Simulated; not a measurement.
TlS and its competing phases

Level of theory: DFT PBE, scalar-relativistic, plane waves, PAW. Settings: cutoff 420 eV, Γ-centred meshes spaced at most about 0.3 Å⁻¹, and about 0.25 Å⁻¹ or finer for metals (2π included), Gaussian smearing. No spin polarisation.

Energies over the elements count from the elements' standard structures at the same level, with no fitted energy shifts.

These are static total energies at zero pressure. Weakly bound directions are ill-defined at this level, which has no dispersion term (Tl2S R3). These runs have no spin–orbit coupling, which can matter for Tl. In TlS Fm-3m an odd number of electrons in the primitive cell allows no gap without spin; a larger cell or a magnetic state could open one. The reference form of S is held partly by dispersion forces, which this level lacks.

The competitors are the elements and 4 reference phases of this chemical system (from databases or known types: Tl2S, Tl2S5, Tl4S3, TlS), relaxed at the same level; other known phases may be missing.

The candidate was reached from: BiSe type (Fm-3m).

```cif
data_structure
_symmetry_space_group_name_H-M 'Fm-3m'
_symmetry_Int_Tables_number 225
_cell_length_a 5.8559
_cell_length_b 5.8559
_cell_length_c 5.8559
_cell_angle_alpha 90.000
_cell_angle_beta 90.000
_cell_angle_gamma 90.000
_cell_volume 200.81
loop_
_atom_site_label
_atom_site_type_symbol
_atom_site_symmetry_multiplicity
_atom_site_Wyckoff_symbol
_atom_site_fract_x
_atom_site_fract_y
_atom_site_fract_z
_atom_site_occupancy
Tl1 Tl 4 a 0.00000 0.00000 0.00000 1
S1 S 4 b 0.50000 0.00000 0.00000 1
```

The lowest competing mixture at this composition:

```csv
phase,space group,source,share of atoms,ΔE_f (eV/atom)
S,-,element,0.2500,-0.0011
Tl2S,R3 (No. 146),Materials Project,0.7500,-0.353
```

The lowest database cell of S (-0.0011) lies slightly below the reference, hence the non-zero entry.

Task: What are the hull's energy here, the candidate's formation energy and its margin?

Result: The hull lies at -0.265 eV/atom, the weighted sum of the last column. The candidate has -0.182 eV/atom, which is 83 meV/atom above it. The candidate matches no cell in the subsets of the Crystallography Open Database and the Materials Project at hand. It is metastable at best. Checks: no imaginary mode at Γ (other wave vectors untested). The Crystallography Open Database lists this formula in another space group (No. 140). It has the rock salt type.
